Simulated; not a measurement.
One crystal and one scan (energy over volume and axial ratio) at two levels, PBE (plane waves to 420 eV, PAW, scalar-relativistic) and PBEsol (plane waves to 420 eV, PAW, scalar-relativistic), each from its own relaxed cell and on its own mesh. The cell shown is that of PBE.

CsSnBr3 (cubic perovskite)

```
CELL_PARAMETERS angstrom
      5.89642     0.00000     0.00000
      0.00000     5.89642     0.00000
      0.00000     0.00000     5.89642
ATOMIC_POSITIONS crystal
  Cs 0.00000 0.00000 0.00000
  Sn 0.50000 0.50000 0.50000
  Br 0.00000 0.50000 0.50000
  Br 0.50000 0.50000 0.00000
  Br 0.50000 0.00000 0.50000
```

Grid over V/V₀ and (c/a)/(c/a)₀, subscript 0 meaning the relaxed cell; the conventional c axis lies along z; no internal relaxation.

The energy includes the smearing's −TS. CsSnBr3 was placed on the cubic-perovskite prototype, the phase it takes from about room temperature up; on cooling it distorts to lower symmetry. CsSnBr3 was relaxed with its symmetry unable to fall. Percentages come from the unrounded values. Both scans cover V/V₀ from 0.960 to 1.040 and (c/a)/(c/a)₀ from 0.920 to 1.080.

Results of PBE:

| Item | Result |
|---|---|
| Lattice constant a (Å) | 5.896 |
| Shear modulus C′ = (C11 − C12)/2 (fit, atoms clamped) (GPa) | 18 |

What does PBEsol give for the same quantities?


```
quantity                                                     PBEsol     PBE − PBEsol
-----------------------------------------------------------  ------  ---------------
Lattice constant a (Å)                                        5.764  +0.132 (+2.3 %)
Shear modulus C′ = (C11 − C12)/2 (fit, atoms clamped) (GPa)      23       -5 (-21 %)
```

PBE gives the higher value for: lattice constant a. PBE gives the lower value for: shear modulus C′. Neither level is exact: the differences show how much the result hangs on the functional.

(A scan under strain: stresses follow from slopes of the energy per volume, elastic moduli from its curvatures.)
